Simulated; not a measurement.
Total density of states per atom from DFT-PBEsol with PAW potentials, in 0.25 eV bins, energy from the Fermi level:

(E (eV), states/eV/atom): (-7.85, 0.22); (-7.60, 0.24); (-7.35, 0.20); (-7.10, 0.29); (-6.85, 0.36); (-6.60, 0.20); (-6.35, 0.17); (-6.10, 0.28); (-5.85, 0.32); (-5.60, 0.32); (-5.35, 0.41); (-5.10, 0.47); (-4.85, 0.31); (-4.60, 0.25); (-4.35, 0.30); (-4.10, 0.38); (-3.85, 0.45); (-3.60, 0.47); (-3.35, 0.53); (-3.10, 0.45); (-2.85, 0.55); (-2.60, 0.58); (-2.35, 0.66); (-2.10, 0.71); (-1.85, 0.63); (-1.60, 0.55); (-1.35, 0.50); (-1.10, 0.48); (-0.85, 0.20); (-0.60, 0.08); (-0.35, 0.05); (-0.10, 0.04); (0.15, 0.08); (0.40, 0.28); (0.65, 0.29); (0.90, 0.36); (1.15, 0.51); (1.40, 0.49); (1.65, 0.56); (1.90, 0.61); (2.15, 0.57); (2.40, 0.61); (2.65, 0.58); (2.90, 0.58); (3.15, 0.60); (3.40, 0.59); (3.65, 0.57); (3.90, 0.58); (4.15, 0.55); (4.40, 0.54); (4.65, 0.66)

Task: Which compound is it?
A) Si, R-3 (Si on 18f, Si on 6c)
B) YSi2, I4_1/amd (Y on 4a, Si on 8e)
C) HfSi2, Cmcm (Si on 4c, Si on 4c, Hf on 4c)
D) SiC, wurtzite

Result: A, Si, R-3 (Si on 18f, Si on 6c). Within 0.5 eV of the Fermi level: Si 3p 70 %, Si 3s 22 %, outside the projected shells 8 %. Projections are on Löwdin-orthogonalised atomic valence shells; empty p or d shells of many metals are not among them.

The first step of the workflow began from a Materials Project structure, measured or hypothetical; the Crystallography Open Database copy checked does not list it. It is not the phase usual at ambient conditions (space group No. 227). The PBEsol relaxation kept the symmetry of its start; its stability against distortions is not shown here.

Potentials: the later of the program's two PAW sets.
